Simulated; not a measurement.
**Property card for KErTe2**

KErTe2:
```
KErTe2
1.0
    2.22778     1.28621     8.18918
   -2.22778     1.28621     8.18918
    0.00000    -2.57242     8.18918
K Er Te
1 1 2
Cartesian
  0.00000   0.00000  12.28377
  0.00000   0.00000   0.00000
  0.00000   0.00000   6.48287
  0.00000   0.00000  18.08467
```
Starting moments (μB, in the order of the atoms K Er Te Te): 0.0 2.9 0.0 0.0.

Space group R-3m (No. 166); conventional cell a = 4.456 Å, b = 4.456 Å, c = 24.568 Å, α = 90.00°, β = 90.00°, γ = 120.00°.

Method: plane-wave PAW r²SCAN. The cell and atoms are relaxed at this level. Other levels are named where they apply.

### Cell and energy

| Property | Value |
|---|---|
| Volume per atom | 35.20 Å³ |
| Density | 5.44 g/cm³ |

### Electronic structure

| Item | Result |
|---|---|
| Band gap | 0.31 eV (indirect) |
| Valence-band maximum | at Γ |
| Conduction-band minimum | at F (3 equivalent valleys) |
| Smallest direct gap on the standard path | 0.41 eV |

### Magnetism

| Property | Value |
|---|---|
| Magnetic order | ferromagnetic |
| Net moment | 0.75 μB per atom |

The workflow started from an entry of the Crystallography Open Database (COD). Its standing as an ambient phase is unchecked. Symmetry was held in the r²SCAN relaxation; whether a distortion lowers the energy is not shown. Spin order of the final state: ferromagnetic, the only order run, not a proven ground state. The cell computed holds one magnetic atom, so no antiferromagnetic order was within reach. Caveat: open 4f shells can settle in a state that is not the lowest. Other orbital occupations within this spin state were not tried. No Hubbard U is applied. Scalar-relativistic: spin–orbit coupling is off unless named, which matters more the heavier the elements.

Potentials: the later of the program's two PAW sets.
